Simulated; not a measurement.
Consider the following.

AlGaN2:
```
CELL_PARAMETERS angstrom
      3.11530     0.00000     0.00000
      0.00000     3.11530     0.00000
      0.00000     0.00000     4.38426
ATOMIC_POSITIONS crystal
  Al 0.50000 0.50000 0.50000
  Ga 0.00000 0.00000 0.00000
  N  0.50000 0.00000 0.74005
  N  0.00000 0.50000 0.25995
```

This is the LDA-relaxed structure.

**Question.** All from the unnamed program at the LDA level (PAW), unless another level is named. Estimate the Born charges (a third of the trace).

**Answer.** Al +2.58, Ga +2.56, N -2.57 e.

**Question.** Next, the static dielectric constant ε0 (ions relaxed, cell fixed)?

**Answer.** 9.08 (xx = yy), 9.15 (zz).

**Question.** Predict the electronic dielectric constant ε∞ (DFPT).

**Answer.** 5.08 (xx = yy), 5.06 (zz).

Space group P-4m2. The first step of the workflow began from a Materials Project structure, measured or hypothetical; the Crystallography Open Database copy checked does not list it. With Al and Ga taken as one species the cell has the higher symmetry F-43m, so it may be an ordered model of a mixed-site phase. Whether it is the stable phase at ambient conditions was not checked. The LDA relaxation kept the symmetry of its start; phonons on a q-mesh show no instability. Spin–orbit coupling is left out wherever it is not named.

Potentials: the later of the program's two PAW sets.
